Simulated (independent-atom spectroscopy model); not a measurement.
Calculated thin-foil intensities (RBEB ionisation, xraylib yields and rates) for an ideal detector. Only a fixed set of main lines is modelled (Kα, Kβ; from Sc Lℓ, Lη, Lα, Lβ1-4,6,15, Lγ1-3; from Gd Mα and Mβ, which are rough), and Siegbahn partners within 80 eV are merged at their weighted mean. Lines under 0.5 % are left out. Conditions: 200 keV beam, spectrum up to 10 keV.

Q: Which composition gives this spectrum?

```
energy (keV)  relative intensity
       0.395                 5.4
       0.401                 1.9
       0.452                13.3
       0.458                 4.9
       0.529                 1.8
       1.740               100.0
       1.836                 2.8
       4.509                60.1
       4.932                 7.8
```

In this model the signal per atom, relative to the largest, is 1.00 for the peak at 4.509, 0.832 for the peak at 1.740.

A. TiSi
B. TiSi₂
C. Ti₅Si
D. Ti₃Si

A: B. Assignments: 0.395 Ti Lℓ, 0.401 Ti Lη, 0.452 Ti Lα1,2, 0.458 Ti Lβ1, 0.529 Ti Lβ3,4, 1.740 Si Kα1,2, 1.836 Si Kβ1,3, 4.509 Ti Kα1,2, 4.932 Ti Kβ1,3. Intensity over signal per atom gives Ti 60.1/1.00 ≈ 60, Si 100.0/0.832 ≈ 120, in the ratio 1 : 2.
